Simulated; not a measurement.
Li2Se (anti-fluorite, Fm-3m), the unnamed program at the PBEsol level (PAW): ε∞ = 4.42, cell volume 52.52 Å³. Infrared-active transverse modes:

```json
[
 {"ω_TO (cm⁻¹)": "286.1", "oscillator strength S_xx (e²/amu)": "0.3007"}
]
```

Compute the static dielectric constant.

Each mode adds (4.921e7/V) S/ω²: 3.44. So ε0 = 7.86.

What LO frequency does the Lyddane–Sachs–Teller relation give?

ω_LO = ω_TO √(ε0/ε∞) = 382 cm⁻¹.

The PBEsol relaxation kept the symmetry of its start; of distortions, only those at the zone centre were tested. Scalar-relativistic: spin–orbit coupling is off unless named, which matters more the heavier the elements.

Potentials: the later of the program's two PAW sets.
